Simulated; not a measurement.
A run. Input:

Input:
```yaml
crystal:
  lattice:
    - [4.4716385423, 0.0, 0.0]
    - [0.0, 4.4716385423, 0.0]
    - [0.0, 0.0, 4.4716385423]
  atoms:
    - { symbol: Rb, position: [0.0, 0.0, 0.0] }
    - { symbol: Ca, position: [0.5, 0.5, 0.5] }
    - { symbol: H, position: [0.5, 0.0, 0.5] }
    - { symbol: H, position: [0.0, 0.5, 0.5] }
    - { symbol: H, position: [0.5, 0.5, 0.0] }
kpoints:
  mp_grid: { grid: [6, 6, 6] }
  band_path:
    path:
      - [[0.0, 0.0, 0.0], [0.0, 0.5, 0.0], [0.5, 0.5, 0.0], [0.0, 0.0, 0.0], [0.5, 0.5, 0.5], [0.0, 0.5, 0.0]]  # Γ-X-M-Γ-R-X
      - [[0.5, 0.5, 0.5], [0.5, 0.5, 0.0]]  # R-M
      - [VBM, CBM]
    npoints: 18
basis: { xc_grid: 2 }
hamiltonian:
  xc: pbesol
  pseudopotentials: { kind: paw }
scf:
  n_extra_bands: 10
  convergence: { dr2_threshold: 0.0000000001 }
  occupations: { method: fixed }
checkpoint: { write: static.run }
output:
  forces: true
  stress: true
  eigenvalues: true
  cutoff_correction: 700 eV
  dos:
    e_range: [-15.0, 12.0]
    de: 0.05
    nscf_kmesh: { grid: [10, 10, 10] }
    projected: { site_lists: { cell: [Ca, H, Rb] } }
```

Output (shortened):

```
Pseudopotential: Rb, paw, valence charge 9
Pseudopotential: Ca, paw, valence charge 10
Pseudopotential: H, paw, valence charge 1
Functional definition: PBEsol
Crystal: 5 atoms, lattice volume = 89.413 Å³
Basis set: ecut = 420 eV, 1743 PW (Γ), exchange–correlation on 60×60×60 points (8 copies of the dense FFT grid, shifted against one another)
Bands: 21, of which v1, the nominal top of the filled ones, is band 11 counted from 1 (10 counted from 0)
Symmetry: 48 space group operations
Space group: Pm-3m (ITA 221), of the structure as read, at distance tolerance 4.5e-5 Å
k-points: 20 of 216
SCF iter   1: F=—  HF=-5059.632203 eV  |F-HF|=—  |Δ(HF+E_count)|=         —  Δρ=6.61e-3  dr2=3.44e-2  ethr=1.77e-3  ⟨swp⟩=4.5  Hψ=1871  notcnv=0  defer=128
preconditioner: auto → Resta (q_TF=auto, 2.160 Å⁻¹)
SCF iter   2: F=—  HF=-5059.622998 eV  |F-HF|=—  |Δ(HF+E_count)|=   9.20e-3  Δρ=2.67e-3  dr2=5.97e-3  ethr=1.57e-4  ⟨swp⟩=1.8  Hψ=605  notcnv=0  defer=143
SCF iter   3: F=—  HF=-5059.621255 eV  |F-HF|=—  |Δ(HF+E_count)|=   1.74e-3  Δρ=2.34e-4  dr2=3.53e-5  ethr=2.71e-5  ⟨swp⟩=2.0  Hψ=470  notcnv=0  defer=153
SCF iter   4: F=—  HF=-5059.621181 eV  |F-HF|=—  |Δ(HF+E_count)|=   7.38e-5  Δρ=8.09e-5  dr2=3.01e-6  ethr=1.61e-7  ⟨swp⟩=2.6  Hψ=530  notcnv=0  defer=124
SCF iter   5: F=—  HF=-5059.621187 eV  |F-HF|=—  |Δ(HF+E_count)|=   5.99e-6  Δρ=7.58e-6  dr2=4.30e-8  ethr=1.37e-8  ⟨swp⟩=2.6  Hψ=517  notcnv=0  defer=68
SCF iter   6: F=—  HF=-5059.621187 eV  |F-HF|=—  |Δ(HF+E_count)|=   6.32e-8  Δρ=2.10e-6  dr2=3.79e-9  ethr=1.96e-10  ⟨swp⟩=2.1  Hψ=539  notcnv=0  defer=62
SCF iter   7: F=-5059.621187 eV  HF=-5059.621187 eV  |F-HF|=1.00e-11  |Δ(HF+E_count)|=   3.41e-9  Δρ=2.32e-7  dr2=3.98e-11  ethr=1.00e-12  ⟨swp⟩=12.1  Hψ=3194  notcnv=0
SCF 1 converged in 7 iterations: F = -5059.621187 eV  dr2 = 3.98e-11
NSCF: frozen V_eff on 20 k-points
NSCF: frozen V_eff on 20 k-points
NSCF: frozen V_eff on 17 k-points
NSCF: frozen V_eff on 6 k-points
NSCF: frozen V_eff on 5 k-points
NSCF: frozen V_eff on 5 k-points
NSCF: frozen V_eff on 5 k-points
NSCF: frozen V_eff on 5 k-points
NSCF: frozen V_eff on 129 k-points
NSCF: frozen V_eff on 56 k-points
SCF converged after 7 iterations
Free energy (F): -5059.621187 eV
Harris-Foulkes:  -5059.621187 eV  (|F-HF|=1.00e-11)
Internal energy: -5059.621187 eV  (E = F + TS)
E sigma→0 (E₀):  -5059.621187 eV
Estimated correction to a cutoff of 700 eV: -0.003952 eV
Fermi energy:    2.314778 eV
--- Per-component energies (eV) ---
  E_band       = -252.183831
  E_kinetic    = 510.107936
  E_local      = -1391.600880  (includes V_loc(G=0)·N_el)
  E_nonlocal   = 243.110115
  E_hartree    = 415.900642
  E_xc         = -291.531686
  E_vxc        = -341.040987  (∫ρ·V_xc dr)
  E_paw        = -3407.309021  (= ΣΔE_a)
  E_vpaw       = -104.557733  (= ΣTr[D̂ρ^β])
  E_aug_tail   = -0.003424  (compensation charges beyond the density's cutoff)
  E_ewald      = -1138.537335
  E_core_change = 0.242465  (= ΣΔE_core)
  E_smearing   =  0.000000  (= −TS)
  E_closure    =  0.000000  (closes the sum)
  Σ components = -5059.621187   (vs F -5059.621187, Δ=0.00e0)
  [band-id]    e_kinetic+e_local+e_nonlocal+2·e_hartree+e_vxc+e_vpaw+e_augmentation_tail = -252.183687   (vs E_band -252.183831, Δ=1.44e-4)
--- Forces (eV/Å), atoms counted from 1 ---
  atom   1  Rb     0.00000000     0.00000000     0.00000000
  atom   2  Ca     0.00000000     0.00000000     0.00000000
  atom   3  H      0.00000000     0.00000000     0.00000000
  atom   4  H      0.00000000     0.00000000     0.00000000
  atom   5  H      0.00000000     0.00000000     0.00000000
  max |Σ_I F_I| component: 0.0 eV/Å
--- Stress (GPa, compression-positive) ---
       -0.005089       0.000000       0.000000
        0.000000      -0.005089       0.000000
        0.000000       0.000000      -0.005089
  P = ⅓ Tr σ = -0.0051 GPa (-0.051 kbar)
--- Band table (eV; the first three rows and the last of 20) ---
  k-point 0: bands = ["-35.9257", "-22.8785", "-17.0357", "-17.0357", "-17.0357", "-6.9417", "-6.9417", "-6.9417", "-0.5684", "1.8613", "1.8613", "8.4732", "8.4732", "8.4732", "9.7920", "9.7920", "9.8518", "9.8518", "9.8518", "11.4706", "12.4814"]
  k-point 1: bands = ["-35.9254", "-22.8767", "-17.0449", "-17.0351", "-17.0351", "-7.0038", "-6.9381", "-6.9381", "-0.3284", "1.8979", "1.9214", "8.3217", "8.3217", "8.5466", "8.9267", "9.2598", "9.5206", "9.5206", "10.2725", "11.4780", "12.3066"]
  k-point 2: bands = ["-35.9247", "-22.8731", "-17.0634", "-17.0341", "-17.0341", "-7.1226", "-6.9309", "-6.9309", "0.2786", "1.8155", "2.0504", "8.0724", "8.0724", "8.3271", "8.4419", "8.7114", "9.0018", "9.0018", "10.1074", "11.3593", "11.9491"]
  k-point 19: bands = ["-35.9220", "-22.8560", "-17.0698", "-17.0698", "-17.0698", "-7.0867", "-7.0867", "-7.0867", "2.0803", "2.0803", "2.0803", "6.7188", "6.7188", "6.7188", "8.1926", "8.8656", "8.8656", "11.8152", "12.0818", "12.0818", "12.0818"]
```

Cost: very roughly 22 core-seconds on shared cores.

The first step of the workflow began from a Materials Project structure, measured or hypothetical; the Crystallography Open Database files this formula in space group No. 221, but the cells were not matched. Whether it is the stable phase at ambient conditions was not checked. The cell was relaxed with PBEsol under the symmetry of its start; whether a distortion lowers the energy is not shown. Spin–orbit coupling is left out wherever it is not named.

Potentials: the later of the program's two PAW sets.

The program is a plane-wave DFT code.
